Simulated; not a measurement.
## Property card for K2Sn2O3

K2Sn2O3:
```
CELL_PARAMETERS angstrom
     -4.18026     4.18026     4.18026
      4.18026    -4.18026     4.18026
      4.18026     4.18026    -4.18026
ATOMIC_POSITIONS crystal
  K  0.01838 0.50000 0.00000
  K  0.00000 0.01838 0.50000
  K  0.48162 0.48162 0.48162
  K  0.50000 0.00000 0.01838
  Sn 0.01006 0.01006 0.01006
  Sn 0.50000 0.00000 0.48994
  Sn 0.48994 0.50000 0.00000
  Sn 0.00000 0.48994 0.50000
  O  0.98304 0.25000 0.23304
  O  0.51696 0.75000 0.26696
  O  0.23304 0.98304 0.25000
  O  0.26696 0.51696 0.75000
  O  0.25000 0.23304 0.98304
  O  0.75000 0.26696 0.51696
```

Space group I2_13 (No. 199); conventional cell a = 8.3605 Å, b = 8.3605 Å, c = 8.3605 Å, α = 90.00°, β = 90.00°, γ = 90.00°.

Method: r²SCAN in a plane-wave PAW code. The cell and atoms are relaxed at this level. Other levels are named where they apply.

Cell and energy:

```yaml
volume_per_atom: 20.87 Å³
density: 4.13 g/cm³
Formation energy from the elements (no fitted shifts): -1.57 eV/atom
```

Electronic structure:

```yaml
band_gap: 1.50 eV (indirect)
valence_band_maximum: at H
conduction_band_minimum: on the Γ–H line, 84 % of the way from Γ (6 equivalent valleys)
smallest_direct_gap_on_the_standard_path: 1.54 eV
electron_effective_mass: 0.48, 0.54, 1.8 mₑ (principal values)
hole_effective_mass: 0.25 mₑ (isotropic)
HSE06 gap on the r²SCAN cell: 1.85 eV
Gap with spin–orbit coupling: 1.39 eV
```

Mechanics:

```yaml
Bulk modulus (Birch–Murnaghan fit): 26.2 GPa
Pressure derivative B′: 5.6
Elastic constants (relaxed ions, GPa): C11 = 48.7, C12 = 15.5, C44 = 20.8
mechanical_stability: stable (all eigenvalues of C positive)
hill_bulk_and_shear_moduli: 26.6 and 19.0 GPa
Young's modulus: 46.1 GPa
Poisson's ratio: 0.21
debye_temperature_from_the_elastic_constants: 256 K
Piezoelectric stress constants (proper, relaxed ions, C/m²): e14 = e25 = e36 = 0.04
```

Charges:

```yaml
bader_charges: K +0.82, Sn +1.25, O -1.38 e
```

The workflow started from a Materials Project entry (that database holds measured and hypothetical structures alike); the Crystallography Open Database copy checked does not list it. COD files the formula under space group No. 166. Whether it is the stable phase at ambient conditions was not checked. Symmetry was held in the r²SCAN relaxation; whether a distortion lowers the energy is not shown. Signs of piezoelectric constants follow the polarity of the cell as given. The references are the lowest solids computed at this level, not always the standard phases (solids in place of the gases). Spin–orbit coupling is left out wherever it is not named.

Potentials: the later of the program's two PAW sets.
